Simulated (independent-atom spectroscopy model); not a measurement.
**X-ray fluorescence of PrRu₂**

Material: PrRu₂, density 10.288 g/cm³ (from a cell in the Crystallography Open Database). Simulated primary fluorescence of a thick homogeneous sample (Sherman equation, xraylib cascade cross sections); no secondary enhancement or detector response. Only a fixed set of main lines is modelled (Kα, Kβ; from Sc Lℓ, Lη, Lα, Lβ1-4,6,15, Lγ1-3; from Gd Mα and Mβ, which are rough), and Siegbahn partners within 80 eV are merged at their weighted mean. Lines under 1 keV or 0.3 % are left out.

Input settings:

```yaml
task: "xrf"
elements: ["Pr", "Ru"]
counts: [1, 2]
density: 10.288   # g/cm^3
photon_energy: 30.0   # keV
incidence_angle: 45   # deg
take_off_angle: 45   # deg
```

Conditions: 30 keV photons, incidence 45°, take-off 45° from the surface.

```
energy (keV)  assignment  relative intensity  depth (μm)
       2.558    Ru Lα1,2                0.34        0.68
      19.150      Ru Kα2                52.2          14
      19.279      Ru Kα1               100.0          14
      21.649    Ru Kβ1,3                30.8          16
      22.074      Ru Kβ2                 5.1          17
```

The depth is the 1/e sampling depth of each line in this geometry.

No peak is listed for Pr: its lines are not excited, lie outside the range or fall under the cut.
